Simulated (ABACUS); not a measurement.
Set-up for a self-consistent single point of GaN (P6_3mc, 8 atoms in the cell; from Materials Project mp-804, changed as shown).

```yaml
crystal:
  lattice:
    - [3.12515, 0.00000, 0.00000]
    - [0.00000, 5.41292, 0.00000]
    - [0.00000, 0.00000, 5.08851]
  atoms:
    - { symbol: Ga, position: [0.50000, 0.16667, 0.49908] }
    - { symbol: Ga, position: [0.00000, 0.33333, 0.99908] }
    - { symbol: Ga, position: [0.00000, 0.66667, 0.49908] }
    - { symbol: Ga, position: [0.50000, 0.83333, 0.99908] }
    - { symbol: N, position: [0.50000, 0.16667, 0.87592] }
    - { symbol: N, position: [0.00000, 0.33333, 0.37592] }
    - { symbol: N, position: [0.00000, 0.66667, 0.87592] }
    - { symbol: N, position: [0.50000, 0.83333, 0.37592] }
```

Computed with PBE, numerical atomic orbitals DZP (confined pseudo-atomic orbitals with Gaussian additions; energy shift 0.01 Ry), PseudoDojo 0.5 standard norm-conserving PBE (tails mended) pseudopotentials run with ABACUS 3.10.1.

ABACUS settings:

- basis: DZP numerical atomic orbitals, energy shift 0.01 Ry
- KPT: Gamma 8 6 6 0 0 0
- basis_type: lcao
- dft_functional: PBE
- ecutwfc: 100 Ry
- smearing_method: fixed
- potentials: PseudoDojo 0.5 standard norm-conserving PBE (tails mended)
- symmetry: 1
- ks_solver: scalapack_gvx
- scf_nmax: 100
- scf_thr: 1.0e-07
- mixing_type: broyden

**Question.** Estimate, at this level of theory: gap on the k-point mesh and pressure.

**Answer.** The run gave:

Gap on the k-point mesh: 2.35 eV
Pressure: 23.42 GPa

Gaps are taken between levels on the mesh.

For comparison: a first run was changed to give this one (lattice scaled by 0.98), and from it to this one the free energy rises by 66.8 meV/atom, the pressure goes from 9.17 to 23.42 GPa and the gap on the mesh goes from 1.930 to 2.352 eV.

The atom-centred basis is finite, which shifts total energies, pressures and gaps against plane waves. The structure comes from a collection of computed structures, made at another level of theory; the collection holds predicted forms beside known ones. At this pressure the cell is far from its equilibrium volume at this level.

Cost on one core: around 80 core-seconds (rough).

The atomic orbitals were generated for these runs; they are not ABACUS's published sets and were checked against plane waves on a few crystals only.

“Tails mended”: in these copies of the files the far tail of each local potential was reset to the Coulomb form.
